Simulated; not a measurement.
LaMoN$_{3}$ in space group R3c (No. 161; La on 6a, Mo on 6a, N on 18b) at seven volumes, PBEsol (plane waves, PAW), shape and atoms relaxed at each. One row is withheld.

```tsv
V (Å³/atom)	P (GPa)	gap on the k-mesh (eV)
11.553	21.34	0.80
11.934	12.65	0.87
12.315	5.61	0.96
12.696	0.00	1.07
13.077	-4.40	1.14
13.457	?	?
13.838	-10.34	1.26
```

Task: Fit the shown pressures and predict the withheld one.

Result: P = (3/2)B₀(x^(7/2) − x^(5/2))[1 + (3/4)(B′ − 4)(x − 1)] with x = (V₀/V)^(2/3). Least squares on the six rows gives V₀ = 12.698 Å³/atom, B₀ = 164 GPa, B′ = 6.96. At V = 13.457, x = 0.9620 and P = -7.76 GPa. The run itself gave -7.78 GPa.

Task: Do the same for the gap.

Result: A parabola in y = ln(V/V₀) gives E_g = 1.06 + (2.6)y + (-2)y² eV; at y = 0.0581 that is 1.20 eV. The run gave 1.20 eV.

The workflow started from a Materials Project entry (that database holds measured and hypothetical structures alike); the Crystallography Open Database copy checked does not list it. Its standing as an ambient phase is unchecked. The cell was relaxed with PBEsol under the symmetry of its start; phonons on a q-mesh show no instability. No spin polarisation was allowed. Scalar-relativistic: spin–orbit coupling is off unless named, which matters more the heavier the elements.

Potentials: the later of the program's two PAW sets.
